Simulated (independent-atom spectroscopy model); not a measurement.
**LaTaO₄: photoelectron survey**

Material: LaTaO₄, density 7.792 g/cm³ (from a cell in the Crystallography Open Database). Peak areas are calculated for a homogeneous solid (computed cross sections, dipole angular factors, TPP-2M paths, tabulated binding energies of the elements, no chemical shifts). The TPP-2M gap parameter is set to 0, which shortens the paths if the solid is an insulator. At this photon energy non-dipole terms are ignored and TPP-2M is extrapolated. Listed are full shells bound by more than 14 eV, with kinetic energy above 150 eV and area above 1 % of the strongest (a doublet is listed only if both partners pass the cuts on binding and kinetic energy, and then whole if its stronger partner passes 1 %); Auger lines and the 2s levels of N, O and F are left out, and shallow levels are bands in real solids.

Conditions: photon energy 5414.7 eV, 60° between source and analyser.

```tsv
binding energy (eV)	assignment	relative intensity
16.8	La 5p3/2	2.0
19.3	La 5p1/2	1.1
21.6	Ta 4f7/2	2.6
23.5	Ta 4f5/2	2.1
32.7	Ta 5p3/2	4.3
34.3	La 5s	1.4
42.2	Ta 5p1/2	2.4
69.7	Ta 5s	2.6
102.5	La 4d5/2	5.8
105.3	La 4d3/2	4.2
196.0	La 4p3/2	12.4
205.8	La 4p1/2	6.9
226.4	Ta 4d5/2	23.3
237.9	Ta 4d3/2	17.3
274.7	La 4s	7.3
400.9	Ta 4p3/2	28.5
463.4	Ta 4p1/2	15.4
532.0	O 1s	16.8
563.4	Ta 4s	13.1
836.0	La 3d5/2	28.6
853.0	La 3d3/2	20.6
1128.0	La 3p3/2	50.9
1209.0	La 3p1/2	27.6
1362.0	La 3s	24.9
1735.0	Ta 3d5/2	100.0
1793.0	Ta 3d3/2	72.9
2194.0	Ta 3p3/2	88.3
2469.0	Ta 3p1/2	42.8
2708.0	Ta 3s	29.6
```

Problem. How do the shares of the listed intensity compare with the atomic fractions?

Solution. Ta: 67.9 % of the intensity, 16.7 % of the atoms; La: 29.5 % of the intensity, 16.7 % of the atoms; O: 2.6 % of the intensity, 66.7 % of the atoms. Subshell cross sections and mean free paths differ from peak to peak.
